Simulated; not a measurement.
# All-electron single point on Sr

Structure: Sr in a generated model structure, strained or displaced out of its symmetry, 3 atoms, 67.09 Å³ an atom.

```
Sr
1.0
    -4.80548    0.03199    4.47112
     0.08959    4.50089    4.59270
    -4.92334    4.49717   -0.08587
Sr
3
Direct
  0.33548 0.15772 0.61366
  0.52908 0.34401 0.78611
  0.02170 0.82942 0.28971
```

DFT with all electrons, full-potential LAPW; PBE, scalar-relativistic, point nuclei, basis target 0.025 meV an atom. Sampling: 1×1×1 Γ-centred k-points, Fermi–Dirac smearing of 0.15 eV. No spin polarisation. With so few k-points the values aren't converged over the zone. Atoms are numbered as listed.

Task: Predict forces, stress and pressure.

Result: 
```tsv
atom	Fx (eV/Å)	Fy (eV/Å)	Fz (eV/Å)
Sr1	1.626	-0.668	-1.099
Sr2	-1.150	0.622	0.794
Sr3	-0.476	0.046	0.305
```

Pressure -2.15 GPa; stress xx yy zz yz xz xy (GPa, compression positive): -0.45 -3.59 -2.41 0.48 0.08 -0.11.

The PBE single point behind this (3 atoms in its input) took 19 s of wall time on one thread (processor not recorded). Command: `dft run in.yaml --backend cpu --pin off --plain --threads 1 --events-out e.ndjson --runs-dir o`. The host was shared, so the time is rough. The program was a development build.
